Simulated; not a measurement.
## Data sheet: Li₃Bi (DFT)

Li₃Bi:
```
Li3Bi
1.0
    0.00000     3.36139     3.36139
    3.36139     0.00000     3.36139
    3.36139     3.36139     0.00000
Li Bi
3 1
Direct
  0.75000   0.75000   0.75000
  0.25000   0.25000   0.25000
  0.50000   0.50000   0.50000
  0.00000   0.00000   0.00000
```

Space group Fm-3m (No. 225); conventional cell a = b = c = 6.7228 Å, α = β = γ = 90.00°.

Method: PBE in a plane-wave PAW code. The cell and atoms are relaxed at this level. Other levels are named where they apply.

**Cell and energy**

```json
{
 "volume_per_atom": "18.99 Å³",
 "density": "5.02 g/cm³",
 "Formation energy from the elements (no fitted shifts)": "-0.54 eV/atom"
}
```

**Electronic structure**

```json
{
 "band_gap": "0.37 eV (indirect)",
 "valence_band_maximum": "on the K–Γ line, 80 % of the way from K",
 "conduction_band_minimum": "at X (3 equivalent valleys)",
 "smallest_direct_gap_on_the_standard_path": "0.94 eV"
}
```

The workflow started from a Materials Project entry (that database holds measured and hypothetical structures alike); the Crystallography Open Database copy checked does not list it. With Li and Bi taken as one species the cell has the higher symmetry Im-3m, so it may be an ordered model of a mixed-site phase. Its standing as an ambient phase is unchecked. The cell was relaxed with PBE under the symmetry of its start; whether a distortion lowers the energy is not shown. The references are the lowest solids computed at this level, not always the standard phases. Scalar-relativistic: spin–orbit coupling is off unless named, which matters more the heavier the elements.

Potentials: the later of the program's two PAW sets.
